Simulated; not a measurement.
Computed with an electronic-structure code (plane waves, PAW, 420 eV cutoff): PBE, scalar-relativistic, collinear spin, 10×10×10 k-mesh, Gaussian smearing of 0.05 eV. The datasets are the program's generated set soft_2.

A crystal of composition XSb, relaxed at this level of theory, gives this pattern between 10° and 80°.

Cu Kα1 powder pattern (kinematic, no thermal factors).
2θ (°) (relative intensity): 23.92 (10), 34.08 (100), 42.07 (3), 48.97 (18), 55.21 (5), 61.01 (38), 71.76 (12), 76.88 (3)

Q: Which lattice and cell does the pattern come from?

A: Cubic, space group Pm-3m (No. 221), a = 3.717 Å, b = 3.717 Å, c = 3.717 Å, α = 90.00°, β = 90.00°, γ = 90.00°. The line positions fix the lattice at most, not the space group, and lines under 1 % of the strongest aren't listed; this is the group of the computed cell.

The calculation on XSb, where X is one element, gave:

```
Band gap                                              : zero (metallic)
Density of states at the Fermi level                  : about 1 states/(eV·atom)
Magnetic state                                        : non-magnetic
Site spin moments                                     : none
Bader charges                                         : X 1.00; Sb -1.00 e
f electrons (orthogonalised atomic orbitals)          : X 1.60
Formation energy from the elements (0 K, uncorrected) : -0.46 eV/atom
```

Sites: X on 1a, Sb on 1b.

Q: Which element is X?
A. At
B. Bi
C. Pa
D. Ac

A: C. X is Pa, so the compound is PaSb.

This is a trial structure: such lanthanide and actinide compounds mostly take the rock-salt structure.

These numbers lack spin–orbit coupling.

Cost: 8 of the runs behind this (inputs of 2 atoms) took 25 s to 2.4 min of wall time each (median 30 s), on 2 threads (processor not recorded). The program was a development build.
